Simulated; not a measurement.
Input file for the program:

Input:
```yaml
crystal:
  lattice:
    - [-2.5101876308, 2.5101876308, 2.5101876308]
    - [2.5101876308, -2.5101876308, 2.5101876308]
    - [2.5101876308, 2.5101876308, -2.5101876308]
  atoms:
    - { symbol: Ba, position: [0.0, 0.0, 0.0] }
kpoints:
  mp_grid: { grid: [12, 12, 12] }
  band_path:
    path:
      - [[0.0, 0.0, 0.0], [0.5, -0.5, 0.5], [0.0, 0.0, 0.5], [0.0, 0.0, 0.0], [0.25, 0.25, 0.25], [0.5, -0.5, 0.5]]  # Γ-H-N-Γ-P-H
      - [[0.25, 0.25, 0.25], [0.0, 0.0, 0.5]]  # P-N
    npoints: 18
basis: { xc_grid: 2 }
hamiltonian:
  xc: pbe
  pseudopotentials: { kind: paw }
scf:
  n_extra_bands: 8
  convergence: { dr2_threshold: 0.0000000001 }
  occupations: { method: gaussian, width: 0.1 }
checkpoint: { write: metal.run }
output:
  forces: true
  stress: true
  eigenvalues: true
  cutoff_correction: 700 eV
  dos:
    e_range: [-15.0, 12.0]
    de: 0.05
    nscf_kmesh: { grid: [18, 18, 18] }
    projected: { site_lists: { cell: [Ba] } }
```

Output (shortened):

```
Pseudopotential: Ba, paw, valence charge 10
Functional definition: PBE
Crystal: 1 atoms, lattice volume = 63.267 Å³
Basis set: ecut = 420 eV, 1253 PW (Γ), exchange–correlation on 60×60×60 points (8 copies of the dense FFT grid, shifted against one another)
Bands: 13, of which v1, the nominal top of the filled ones, is band 5 counted from 1 (4 counted from 0)
Symmetry: 48 space group operations
Space group: Im-3m (ITA 229), of the structure as read, at distance tolerance 4.0e-5 Å
k-points: 72 of 1728
SCF iter   1: F=—  HF=-5949.542992 eV  |F-HF|=—  |Δ(HF+E_count)|=         —  Δρ=1.00e-3  dr2=9.49e-4  ethr=1.77e-3  ⟨swp⟩=7.9  Hψ=8416  notcnv=0  defer=12
preconditioner: auto → Kerker (q_TF=auto, 2.006 Å⁻¹)
SCF iter   2: F=—  HF=-5949.543114 eV  |F-HF|=—  |Δ(HF+E_count)|=   1.21e-4  Δρ=6.93e-4  dr2=4.95e-4  ethr=9.49e-6  ⟨swp⟩=2.4  Hψ=1737  notcnv=0  defer=15
SCF iter   3: F=—  HF=-5949.543109 eV  |F-HF|=—  |Δ(HF+E_count)|=   4.88e-6  Δρ=1.20e-4  dr2=1.03e-5  ethr=4.95e-6  ⟨swp⟩=2.9  Hψ=1081  notcnv=0  defer=15
SCF iter   4: F=—  HF=-5949.543112 eV  |F-HF|=—  |Δ(HF+E_count)|=   2.56e-6  Δρ=5.99e-5  dr2=1.47e-6  ethr=1.03e-7  ⟨swp⟩=2.0  Hψ=1089  notcnv=0  defer=15
SCF iter   5: F=—  HF=-5949.543112 eV  |F-HF|=—  |Δ(HF+E_count)|=   8.64e-7  Δρ=8.24e-6  dr2=4.92e-8  ethr=1.47e-8  ⟨swp⟩=2.0  Hψ=1017  notcnv=0  defer=15
SCF iter   6: F=—  HF=-5949.543112 eV  |F-HF|=—  |Δ(HF+E_count)|=   2.17e-8  Δρ=1.74e-6  dr2=2.15e-9  ethr=4.92e-10  ⟨swp⟩=2.8  Hψ=1020  notcnv=0  defer=15
SCF iter   7: F=—  HF=-5949.543112 eV  |F-HF|=—  |Δ(HF+E_count)|=   1.71e-9  Δρ=3.92e-7  dr2=1.11e-10  ethr=2.15e-11  ⟨swp⟩=2.9  Hψ=1092  notcnv=0  defer=15
SCF iter   8: F=-5949.543112 eV  HF=-5949.543112 eV  |F-HF|=6.37e-12  |Δ(HF+E_count)|=  1.50e-10  Δρ=9.17e-8  dr2=4.21e-12  ethr=1.00e-12  ⟨swp⟩=8.6  Hψ=5748  notcnv=0
SCF 1 converged in 8 iterations: F = -5949.543112 eV  dr2 = 4.21e-12
NSCF: frozen V_eff on 110 k-points
NSCF: frozen V_eff on 195 k-points
SCF converged after 8 iterations
Free energy (F): -5949.543112 eV
Harris-Foulkes:  -5949.543112 eV  (|F-HF|=6.37e-12)
Internal energy: -5949.536675 eV  (E = F + TS)
E sigma→0 (E₀):  -5949.539894 eV
Entropy (-TS):   -0.006437 eV (-6.437 meV/atom)
Estimated correction to a cutoff of 700 eV: -0.000227 eV
Fermi energy:    5.797536 eV
--- Per-component energies (eV) ---
  E_band       = -85.281203
  E_kinetic    = 166.350853
  E_local      = -378.102923  (includes V_loc(G=0)·N_el)
  E_nonlocal   = 57.089350
  E_hartree    = 119.344147
  E_xc         = -166.484572
  E_vxc        = -133.541446  (∫ρ·V_xc dr)
  E_paw        = -5225.823624  (= ΣΔE_a)
  E_vpaw       = -35.765309  (= ΣTr[D̂ρ^β])
  E_aug_tail   = -0.000002  (compensation charges beyond the density's cutoff)
  E_ewald      = -521.909905
  E_smearing   = -0.006437  (= −TS)
  E_closure    =  0.000000  (closes the sum)
  Σ components = -5949.543112   (vs F -5949.543112, Δ=0.00e0)
  [band-id]    e_kinetic+e_local+e_nonlocal+2·e_hartree+e_vxc+e_vpaw+e_augmentation_tail = -85.281182   (vs E_band -85.281203, Δ=2.04e-5)
--- Forces (eV/Å), atoms counted from 1 ---
  atom   1  Ba     0.00000000     0.00000000     0.00000000
  max |Σ_I F_I| component: 0.0 eV/Å
--- Stress (GPa, compression-positive) ---
       -0.000052       0.000000       0.000000
        0.000000      -0.000052       0.000000
        0.000000       0.000000      -0.000052
  P = ⅓ Tr σ = -0.0001 GPa (-0.001 kbar)
--- Band table (eV; the first three rows and the last of 72) ---
  k-point 0: bands = ["-23.0725", "-8.0262", "-8.0262", "-8.0262", "3.0638", "7.6355", "7.6355", "7.6355", "9.0301", "9.0301", "10.8836", "10.8836", "10.8836"]
  k-point 1: bands = ["-23.0697", "-8.0589", "-8.0363", "-8.0264", "3.1931", "7.5228", "7.5686", "7.7599", "8.8249", "9.0014", "10.9986", "11.0413", "11.2080"]
  k-point 2: bands = ["-23.0619", "-8.1463", "-8.0635", "-8.0270", "3.5555", "7.2584", "7.2988", "8.1262", "8.6604", "8.9657", "11.2464", "11.4194", "11.7525"]
  k-point 71: bands = ["-22.9984", "-8.3414", "-8.3414", "-8.3414", "5.2699", "5.2699", "9.8121", "9.8121", "9.8121", "10.5203", "10.5203", "10.5203", "11.7395"]
```

Cost: around 11 core-seconds (rough) on shared cores.

The PBE relaxation kept the symmetry of its start. Spin–orbit coupling is left out wherever it is not named.

Potentials: the later of the program's two PAW sets.

The program is a plane-wave DFT code.
